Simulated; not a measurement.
## Data sheet: FeBiO$_{3}$ (DFT)

FeBiO$_{3}$:
```yaml
crystal:
  lattice:
    - [-2.86731, 3.69482, 2.99151]
    - [2.86731, -3.69482, 2.99151]
    - [2.86731, 3.69482, -2.99151]
  atoms:
    - { symbol: Bi, position: [0.86386, 0.11386, 0.75000] }
    - { symbol: Fe, position: [0.04532, 0.54532, 0.50000] }
    - { symbol: O, position: [0.22705, 0.47705, 0.75000] }
    - { symbol: O, position: [0.73010, 0.46055, 0.73045] }
    - { symbol: O, position: [0.73010, 0.99964, 0.26955] }
    - { symbol: Bi, position: [0.36386, 0.11386, 0.25000] }
    - { symbol: Fe, position: [0.54532, 0.54532, 0.00000] }
    - { symbol: O, position: [0.72705, 0.47705, 0.25000] }
    - { symbol: O, position: [0.23010, 0.46055, 0.23045] }
    - { symbol: O, position: [0.23010, 0.99964, 0.76955] }
```
The run is spin-polarised; directions of the spins, atom by atom: 0 ↑ 0 0 0 0 ↓ 0 0 0.

Space group Amm2 (No. 38); conventional cell a = 3.6948 Å, b = 5.7346 Å, c = 5.9830 Å, α = 90.00°, β = 90.00°, γ = 90.00°.

Method: PBEsol in a plane-wave PAW code. Geometry: relaxed at this level of theory. Other levels are named where they apply.

Cell and energy:

```yaml
volume_per_atom: 12.68 Å³
density: 8.20 g/cm³
Formation energy from the elements (no fitted shifts): -1.20 eV/atom
```

Electronic structure:

```yaml
band_gap: 0.74 eV (indirect)
valence_band_maximum: on the Σ0–Γ line, 49 % of the way from Σ0 (k = 0.203, -0.203, -0.203 in fractions of the reciprocal vectors)
conduction_band_minimum: at S (k = 0.000, 0.500, 0.500 in fractions of the reciprocal vectors) (2 equivalent valleys)
smallest_direct_gap_on_the_standard_path: 0.84 eV
electron_effective_mass: 1.3, 1.8, 2.4 mₑ (principal values)
hole_effective_mass: 1.0, 1.8, 2.5 mₑ (principal values)
```

Magnetism:

```yaml
magnetic_order: antiferromagnetic
net_moment: 0.00 μB per atom
```

Dielectric response:

```yaml
Electronic dielectric constant ε∞ (DFPT): 12.0 (xx), 17.2 (yy), 9.10 (zz)
Born charges (a third of the trace): Bi +4.54, Fe +3.79, O -2.93 to -2.48 e
```

The start of the workflow was typed in or built on a structure type; neither database checked (COD, Materials Project) lists it. It is not the phase usual at ambient conditions (space group No. 161). Symmetry was held in the PBEsol relaxation, as lowered by the spin order; its stability against distortions is not shown here. The final state is antiferromagnetic, chosen from 5 collinear starts compared on coarse meshes (ties went to the first, and starts can fall back to one state), not a proven ground state. No Hubbard U is applied. Point labels and valley counts follow the cell and symmetry of the run, lower than the named group. The references are the lowest solids computed at this level, not always the standard phases (solids in place of the gases). Spin–orbit coupling is left out wherever it is not named.

Potentials: the earlier of the program's two PAW sets. The files were generated under PBE; for other functionals the program regenerates the frozen cores, and for LDA and PBEsol the local potential too.
